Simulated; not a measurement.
MoS$_{2}$ (P6_3/mmc), relaxed with PBE+D3(BJ) (plane waves, PAW): a = b = 3.1560 Å, c = 12.1283 Å, α = β = 90.00°, γ = 120.00°.

```
Quantity                         Value
-------------------------------  -----
gap (eV)                          0.82
ΔH_f (eV/atom)                   -0.93
B₀ by P(V) fit (GPa)              39.6
electron conductivity mass (mₑ)   0.62
```

The same phase is relaxed and computed with r²SCAN+D4 in the same code. What are the cell and these values now?

a = 3.177 Å, b = 3.177 Å, c = 12.581 Å, α = 90.00°, β = 90.00°, γ = 120.00°.

* **gap (eV)**: 1.05
* **ΔH_f (eV/atom)**: -0.99
* **B₀ by P(V) fit (GPa)**: 31.2
* **electron conductivity mass (mₑ)**: 0.72

Not the usual ambient phase: MoS2, P6_3/mmc (Mo on 2b, S on 4f). All cells were relaxed under the symmetry of their starts (and spin orders); stability against distortions was not tested throughout. Rows with no word on spin ran without spin polarisation. Spin–orbit coupling is left out wherever it is not named.

Potentials: the earlier of the program's two PAW sets. The files were generated under PBE; for other functionals the program regenerates the frozen cores, and for LDA and PBEsol the local potential too.

The program is a plane-wave DFT code.

Formation energies count from the lowest solids of the elements computed at the same level, not from gases.
